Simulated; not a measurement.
Input:

Input:
```yaml
crystal:
  lattice:
    - [2.7599999504, 0.0, 0.0]
    - [-1.3799999752, 2.3902300715, 0.0]
    - [0.0, 0.0, 4.4574]
  atoms:
    - { symbol: Re, position: [0.3333333333, 0.6666666667, 0.75] }
    - { symbol: Re, position: [0.6666666667, 0.3333333333, 0.25] }
kpoints:
  mp_grid: { grid: [14, 14, 8] }
basis: { xc_grid: 2 }
hamiltonian:
  xc: lda
  pseudopotentials: { kind: paw }
scf:
  occupations: { method: gaussian, width: 0.1 }
relax:
  f_tol: 0.02
  max_steps: 150
  cell: {}
output: { eigenvalues: true }
```

Output (shortened):

```
Pseudopotential: Re, paw, valence charge 15
Functional definition: SPW92
Crystal: 2 atoms, lattice volume = 29.406 Å³
Basis set: ecut = 420 eV, 573 PW (Γ), exchange–correlation on 40×40×60 points (8 copies of the dense FFT grid, shifted against one another)
Bands: 19, of which v1, the nominal top of the filled ones, is band 15 counted from 1 (14 counted from 0)
Symmetry: 24 space group operations
Space group: P63/mmc (ITA 194), of the structure as read, at distance tolerance 3.1e-5 Å
k-points: 120 of 1568
SCF 1 converged in 6 iterations: F = -21215.283041 eV  dr2 = 4.09e-10
relax step   1: F+E_penalty+E_count = -21215.28304109 eV  Δ(F+E_penalty+E_count) = +0.000e0 eV  max|allowed force component| = 1.850e-17 eV/Å  Δτ_max = 0.0000 Å  P = -9.664 GPa  Ω = 29.406 Å³  (6 SCF iters, dr2 threshold 1.00e-7 eV, accepted)
Crystal: 2 atoms, lattice volume = 26.879 Å³
Basis set: ecut = 420 eV, 549 PW (Γ), exchange–correlation on 40×40×60 points (8 copies of the dense FFT grid, shifted against one another)
SCF 2 converged in 6 iterations: F = -21215.147748 eV  dr2 = 1.77e-11
relax step   2: F+E_penalty+E_count = -21215.14774796 eV  Δ(F+E_penalty+E_count) = +1.353e-1 eV  max|allowed force component| = 6.476e-17 eV/Å  Δτ_max = 0.0000 Å  P = +30.097 GPa  Ω = 26.879 Å³  energy of the carried Pulay correction = +1.922e-3 eV  (6 SCF …
Crystal: 2 atoms, lattice volume = 28.749 Å³
SCF 3 converged in 6 iterations: F = -21215.305824 eV  dr2 = 1.53e-11
relax step   3: F+E_penalty+E_count = -21215.30582407 eV  Δ(F+E_penalty+E_count) = -2.278e-2 eV  max|allowed force component| = 2.776e-17 eV/Å  Δτ_max = 0.0000 Å  P = -1.039 GPa  Ω = 28.749 Å³  energy of the carried Pulay correction = +4.835e-4 eV  (6 SCF iters, accepted)
Crystal: 2 atoms, lattice volume = 28.676 Å³
SCF 4 converged in 7 iterations: F = -21215.306120 eV  dr2 = 4.31e-16
relax step   4: F+E_penalty+E_count = -21215.30611997 eV  Δ(F+E_penalty+E_count) = -2.959e-4 eV  max|allowed force component| = 1.619e-17 eV/Å  Δτ_max = 0.0000 Å  P = -0.011 GPa  Ω = 28.676 Å³  energy of the carried Pulay correction = +5.380e-4 eV  (7 SCF …
Crystal: 2 atoms, lattice volume = 28.676 Å³
SCF 5 converged in 8 iterations: F = -21215.305596 eV  dr2 = 2.27e-18
relax step   5: F+E_penalty+E_count = -21215.30559616 eV  Δ(F+E_penalty+E_count) = +5.238e-4 eV  max|allowed force component| = 1.850e-17 eV/Å  Δτ_max = 0.0000 Å  P = -0.018 GPa  Ω = 28.676 Å³  stress off target by 1.89e-2 GPa  SCF on the basis re-selected at …
SCF converged after 8 iterations
Stability not checked: this state was not tested for a lower state beside it, because too few of the mixer's solves of this state at the end of the SCF gave a …
Free energy (F): -21215.305596 eV
Harris-Foulkes:  -21215.305596 eV  (|F-HF|=0.00e0)
Internal energy: -21215.298123 eV  (E = F + TS)
E sigma→0 (E₀):  -21215.301860 eV
Entropy (-TS):   -0.007473 eV (-3.736 meV/atom)
Fermi energy:    24.312018 eV
--- Per-component energies (eV) ---
  E_band       = -132.697516
  E_kinetic    = 1087.454278
  E_local      = -1485.344128  (includes V_loc(G=0)·N_el)
  E_nonlocal   = 107.763877
  E_hartree    = 533.103820
  E_xc         = -803.422915
  E_vxc        = -611.503691  (∫ρ·V_xc dr)
  E_paw        = -16803.788581  (= ΣΔE_a)
  E_vpaw       = -297.275333  (= ΣTr[D̂ρ^β])
  E_aug_tail   = -0.000160  (compensation charges beyond the density's cutoff)
  E_ewald      = -3851.702467
  E_core_change = 0.638152  (= ΣΔE_core)
  E_smearing   = -0.007473  (= −TS)
  E_closure    = 0.000000  (closes the sum)
  Σ components = -21215.305596   (vs F -21215.305596, Δ=0.00e0)
--- Forces (eV/Å), atoms counted from 1 ---
  atom   1  Re     0.00000000     0.00000000     0.00000000
  atom   2  Re     0.00000000     0.00000000     0.00000000
  max |Σ_I F_I| component: 9.25e-18 eV/Å
--- Stress (GPa, compression-positive) ---
       -0.018918       0.000000       0.000000
        0.000000      -0.018918       0.000000
        0.000000       0.000000      -0.016814
  P = ⅓ Tr σ = -0.0182 GPa (-0.182 kbar)
--- Band table (eV; the first three rows and the last of 120) ---
  k-point 0: bands = ["-55.4110", "-55.2725", "-17.9796", "-16.8190", "-16.8190", "-16.6282", "-16.6282", "-16.6103", "14.3615", "17.5530", "22.6853", "22.6920", "22.6920", "23.5604", "23.5604", "24.5268", "24.5268", "25.1256", "27.8207"]
  k-point 1: bands = ["-55.4058", "-55.2779", "-17.9309", "-16.8118", "-16.8118", "-16.6663", "-16.6355", "-16.6355", "14.5557", "17.5692", "22.5717", "22.6002", "22.6002", "23.4393", "23.4393", "24.5793", "24.7970", "24.7970", "27.8438"]
  k-point 2: bands = ["-55.3909", "-55.2930", "-17.7911", "-16.8240", "-16.7913", "-16.7913", "-16.6564", "-16.6564", "15.1077", "17.5614", "22.2838", "22.4655", "22.4655", "23.1468", "23.1468", "23.4162", "25.4417", "25.4417", "27.8110"]
  k-point 119: bands = ["-55.2479", "-55.2479", "-17.7163", "-17.7163", "-17.3902", "-17.3902", "-16.8585", "-16.8585", "19.4991", "19.4991", "20.6581", "20.6581", "22.1660", "22.1660", "24.4397", "24.4397", "27.8845", "27.8845", "33.8056"]
--- Relaxed structure (4 steps of the walk, 3 accepted, 1 SCFs on fresh bases) ---
  F+E_penalty+E_count = -21215.30559616 eV   max|allowed force component| = 1.850e-17 eV/Å   (the final SCF, on the basis selected at the relaxed cell)
  cell:  # Å, volume = 28.6758 Å³
    - [2.7364621487011442, 0.0, 0.0]
    - [-1.3682310743505721, 2.369845737269741, -7.297020239863257e-19]
    - [0.0, -1.360778546176584e-18, 4.421872729393927]
  atoms:
    - { symbol: Re, position: [0.33333333333333326, 0.6666666666666665, 0.75] }
    - { symbol: Re, position: [0.6666666666666666, 0.33333333333333326, 0.25] }
```

Cost: roughly 19 core-seconds on shared cores.

Space group P6_3/mmc (hcp (Mg type)). Symmetry was held in the LDA relaxation. The run is not spin-polarised. Scalar-relativistic: spin–orbit coupling is off unless named, which matters more the heavier the elements.

Potentials: the later of the program's two PAW sets.

The program is a plane-wave DFT code.
